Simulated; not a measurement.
LiHg (CsCl type)

```
CELL_PARAMETERS angstrom
      3.34235     0.00000     0.00000
      0.00000     3.34235     0.00000
      0.00000     0.00000     3.34235
ATOMIC_POSITIONS crystal
  Li 0.50000 0.50000 0.50000
  Hg 0.00000 0.00000 0.00000
```

The slice is a {110} plane (indices of the conventional cell) through the point (0.500, 0.500, 0.500) (fractional), spanned by u = [100] and v = [011] in vectors of this cell: u (3.34 Å) and v (4.73 Å, at 90° to u). It covers one period; positions are fractions (u, v).

Calculation: PBE (plane waves to 420 eV, PAW, scalar-relativistic). k mesh 14×14×14. These are valence fields of a PAW run, semicore shells included where kept as valence: close to a nucleus they are smooth pseudo fields. LiHg was relaxed with its symmetry unable to fall. Spin-orbit coupling is left out, though Hg is heavy.

Q: What is the ELF at the density minimum of the shortest Li–Hg line in this plane (2.89 Å)?

A: 0.0.

Q: What is the valence density on the shortest Li–Hg line in this plane (2.89 Å), at its minimum between the atoms?

A: 0.07 e/Å³.

Q: Sketch the electron localisation function (ELF) on this plane as a map.

A: 
```
|xxxxxx110000223333333322000011xxxx|
|xxxx5500001133333333333311000055xx|
|3311000000224444444444442200000011|
|0000001133445555555555554433110000|
|0000223355555555555555555555332200|
|3333445566665555555555556666554433|
|4444555566666666666666666666555544|
|4444555566667788888888776666555544|
|3344555566778899999999887766555544|
|33445555778899xxxxxxxx998877555544|
|33445555779999xxxxxxxx999977555544|
|334455667799xxxxxxxxxxxx9977665544|
|33445555779999xxxxxxxx999977555544|
|33445555778899xxxxxxxx998877555544|
|3344555566778899999999887766555544|
|4444555566667788888888776666555544|
|4444555566666666666666666666555544|
|3333445566665555555555556666554433|
|0000223355555555555555555555332200|
|0000001133445555555555554433110000|
|3311000000224444444444442200000011|
|xxxx5500001133333333333311000055xx|
|xxxxxx110000223333333322000011xxxx|
|xxxxxx330000223333333322000033xxxx|
```
Scale: ten equal steps from 0.01 (start of '0') to 0.52 (end of '9'), in the order '0123456789'. Values: electron localisation function (ELF). The map has 17 points along u (two characters each, u = 0 at the left) and 24 along v (v = 0 in the bottom row). Points within 0.5 Å of a nucleus are blanked (x), as the pseudised field means little there.
